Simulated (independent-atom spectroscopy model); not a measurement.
**Ion backscattering of FeSe₄O₁₀**

Material: FeSe₄O₁₀, density 3.929 g/cm³ (from a DFT-relaxed cell). Calculated for a thin film: kinematic factor at the mean atomic weight, Rutherford cross section in the laboratory frame with L'Ecuyer screening, area = atoms × cross section. Energy loss, isotope splitting and nuclear resonances are left out, resolution is ideal, and atoms about as light as the ion give no peak.

Conditions: 1.5 MeV ⁴He ions, scattering angle 165°.

```tsv
energy (keV)	assignment	relative intensity	kinematic factor	cross section (b/sr)
549	O	12.4	0.3659	0.134
1131	Fe	14.6	0.7540	1.59
1229	Se	100.0	0.8192	2.72
```
